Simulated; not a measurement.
How the vibrations of Rh change with volume

Theory: DFT LDA, scalar-relativistic, plane waves, PAW. Plane waves to 420 eV; Γ-centred k mesh 18×18×10; Fermi-Dirac smearing of 0.15 eV. No spin polarisation. Phonons by linear response, acoustic sum rule imposed.

The cell, relaxed at this level:
```cif
data_structure
_symmetry_space_group_name_H-M 'P 1'
_symmetry_Int_Tables_number 1
_cell_length_a 2.6723
_cell_length_b 2.6723
_cell_length_c 4.3062
_cell_angle_alpha 90.000
_cell_angle_beta 90.000
_cell_angle_gamma 120.000
_cell_volume 26.63
loop_
_atom_site_label
_atom_site_type_symbol
_atom_site_fract_x
_atom_site_fract_y
_atom_site_fract_z
_atom_site_occupancy
Rh1 Rh 0.66667 0.33333 0.75000 1
Rh2 Rh 0.33333 0.66667 0.25000 1
```

In a metal, frequencies depend on the k mesh and the smearing, soft modes most.

Cells at 0.98 and 1.02 times the equilibrium volume were relaxed in shape and atoms as far as symmetry leaves them free; γ = −d ln ν / d ln V, modes matched by rank.

Question: Give the optical frequencies at Γ (cm⁻¹) at the three volumes and the mode Grüneisen parameters.

Answer:
| 0.98 V | V | 1.02 V | γ | degeneracy |
| --- | --- | --- | --- | --- |
| 162 | 156 | 151 | 1.72 | 2 |
| 271 | 257 | 244 | 2.68 | 1 |

Question: What pressures hold the two strained cells, and what bulk modulus follows?

Answer: 6.57 GPa at 0.98 V and -5.81 GPa at 1.02 V, so B = −dP/d ln V ≈ 309 GPa.

This form isn't the element's structure at ambient conditions.

Cost: 6 runs of about 2.5 core-minutes in all, on Intel Xeon 6975P-C (Granite Rapids) (shared hosts).